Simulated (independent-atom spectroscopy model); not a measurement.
## Zr₄CuP: X-ray fluorescence

Material: Zr₄CuP, density 6.657 g/cm³ (from a DFT-relaxed cell). Calculated with the Sherman equation for a thick sample under monochromatic light: primary fluorescence only, ideal detector. Only a fixed set of main lines is modelled (Kα, Kβ; from Sc Lℓ, Lη, Lα, Lβ1-4,6,15, Lγ1-3; from Gd Mα and Mβ, which are rough), and Siegbahn partners within 80 eV are merged at their weighted mean. Lines under 1 keV or 0.3 % are left out.

Conditions: 22.163 keV photons, incidence 45°, take-off 45° from the surface.

```tsv
energy (keV)	assignment	relative intensity	depth (μm)
2.042	Zr Lα1,2	0.45	1.1
8.041	Cu Kα1,2	3.6	6.4
8.905	Cu Kβ1,3	0.58	7.7
15.691	Zr Kα2	52.0	14
15.775	Zr Kα1	100.0	14
17.662	Zr Kβ1,3	27.5	16
17.969	Zr Kβ2	4.0	16
```

The depth is the 1/e sampling depth of each line in this geometry.

No peak is listed for P: its lines are not excited, lie outside the range or fall under the cut.
